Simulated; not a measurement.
HfS$_{2}$:
```cif
data_HfS2
_chemical_formula_sum 'Hf1 S2'
_space_group_name_H-M_alt 'P 1'
_space_group_IT_number 1
_cell_length_a 3.63732
_cell_length_b 3.63732
_cell_length_c 5.96348
_cell_angle_alpha 90.000
_cell_angle_beta 90.000
_cell_angle_gamma 120.000
loop_
_space_group_symop_operation_xyz
  'x, y, z'
loop_
_atom_site_label
_atom_site_type_symbol
_atom_site_fract_x
_atom_site_fract_y
_atom_site_fract_z
_atom_site_occupancy
Hf1 Hf 0.00000 0.00000 0.00000 1
S1 S 0.33333 0.66667 0.24053 1
S2 S 0.66667 0.33333 0.75947 1
```

Relaxed with r²SCAN+D4. Plane-wave PAW r²SCAN+D4 gives a gap of 1.43 eV.

### Question
What gap does HSE06 give on the same cell (PAW)?

### Answer
1.94 eV, 0.51 eV more. The hybrid was solved on a coarser mesh and at special points; the gap given is the minimum over both.

| k | v1 r²SCAN+D4 | c1 r²SCAN+D4 | v1 HSE06 | c1 HSE06 |
|---|---|---|---|---|
| Γ | -0.04 | 2.29 | ___ | ___ |
| A | -0.22 | 2.25 | ___ | ___ |
| K | -1.74 | 2.93 | -1.89 | 3.56 |
| H | -1.87 | 3.12 | ___ | ___ |
| M | -1.39 | 1.57 | ___ | ___ |
| L | -0.95 | 1.43 | -1.03 | 1.94 |

### Question
Top valence (v1) and lowest conduction level (c1) in eV from each method's valence maximum (which need not be a listed point): supply the withheld HSE06 values.

### Answer

- Γ, v1 HSE06: -0.04
- Γ, c1 HSE06: 2.92
- A, v1 HSE06: -0.20
- A, c1 HSE06: 2.88
- H, v1 HSE06: -1.99
- H, c1 HSE06: 3.79
- M, v1 HSE06: -1.47
- M, c1 HSE06: 2.08

Cost on shared cores: the r²SCAN+D4 run (SCF on a 9×9×5 mesh, then bands and DOS) around 70 core-seconds (rough), the HSE06 run (SCF on 7×7×4, then a few points) roughly 6 core-minutes; the tasks are unlike.

Space group P-3m1 (CdI2 type). The r²SCAN+D4 relaxation kept the symmetry of its start. No spin polarisation was allowed. Scalar-relativistic: spin–orbit coupling is off unless named, which matters more the heavier the elements.

Potentials: the later of the program's two PAW sets.
